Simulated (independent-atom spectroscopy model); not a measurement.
Model calculation of the specular X-ray reflectivity by Parratt recursion with Névot-Croce roughness and Henke factors; no beam divergence or background; θ is the grazing angle of incidence, not 2θ. Photon energy 10000 eV (λ = 1.2398 Å).

Q: A film of Be lies on Si (density 2.33 g/cm³, roughness 0.95 nm). What thickness, density and surface roughness give this curve?

| θ (°) | log₁₀ R |
| --- | --- |
| 0.08 | 0.00 |
| 0.11 | 0.00 |
| 0.14 | 0.00 |
| 0.17 | -0.10 |
| 0.2 | -0.84 |
| 0.23 | -1.65 |
| 0.26 | -2.59 |
| 0.29 | -2.00 |
| 0.32 | -2.12 |
| 0.35 | -2.71 |
| 0.38 | -3.16 |
| 0.41 | -2.76 |
| 0.44 | -2.78 |
| 0.47 | -3.18 |
| 0.5 | -3.67 |
| 0.53 | -3.37 |
| 0.56 | -3.27 |
| 0.59 | -3.50 |
| 0.62 | -3.96 |
| 0.65 | -3.91 |
| 0.68 | -3.72 |
| 0.71 | -3.81 |
| 0.74 | -4.14 |
| 0.77 | -4.32 |
| 0.8 | -4.14 |
| 0.83 | -4.12 |
| 0.86 | -4.32 |
| 0.89 | -4.57 |
| 0.92 | -4.52 |
| 0.95 | -4.44 |
| 0.98 | -4.53 |
| 1.01 | -4.74 |
| 1.04 | -4.82 |
| 1.07 | -4.75 |
| 1.1 | -4.77 |
| 1.13 | -4.90 |
| 1.16 | -5.04 |
| 1.19 | -5.04 |
| 1.22 | -5.02 |
| 1.25 | -5.09 |

A: The curve was made with thickness 26.2 nm, density 1.85 g/cm³ and roughness 0.34 nm. In a fit the fringe spacing fixes the thickness, the fringe contrast the density (the film is lighter than the substrate, whose critical angle can dominate), and the decay at high angle the roughness. Three successive clear minima on this grid, from 0.89° to 1.16°, give λ/(2Δsin θ) ≈ 26 nm without a refraction correction.
